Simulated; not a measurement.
Mg:
```
CELL_PARAMETERS angstrom
      5.84447     0.00000     0.00000
      0.00000     5.84447     0.00000
      0.00000     0.00000    26.00000
ATOMIC_POSITIONS crystal
  Mg 0.18243 0.68243 0.50000
  Mg 0.81757 0.31757 0.50000
  Mg 0.31757 0.18243 0.50000
  Mg 0.68243 0.81757 0.50000
```
Free-standing layer in the xy plane with vacuum along z and no interaction between images.

Relaxed with PBE. Special points in fractions of this cell's reciprocal vectors: M (0.500, 0.500, 0.000); Γ (0.000, 0.000, 0.000); X (0.000, 0.500, 0.000).

**Question.** List the band energies nearest the Fermi level at these points for DFT-PBE with PAW potentials.

**Answer.** In eV from the Fermi level; about four levels below and three above (degenerate sets whole), none deeper than 8.9 eV; points with the same levels are listed once.

```json
[
 {"k": "M", "below": "-2.94 -2.94 -2.50 -2.50", "above": "1.50 1.50 1.86 1.86"},
 {"k": "Γ", "below": "-0.52 -0.52 -0.43 -0.28", "above": "2.60 3.36 3.36"},
 {"k": "X", "below": "-3.81 -3.81", "above": "0.09 0.09 0.62 0.62"}
]
```

Space group P4/mbm. The layer was typed in or built on a layer type; whether it exists free-standing was not checked. It is flat by the symmetry kept. Symmetry was held in the PBE relaxation; its stability against distortions is not shown here.

Potentials: the later of the program's two PAW sets.
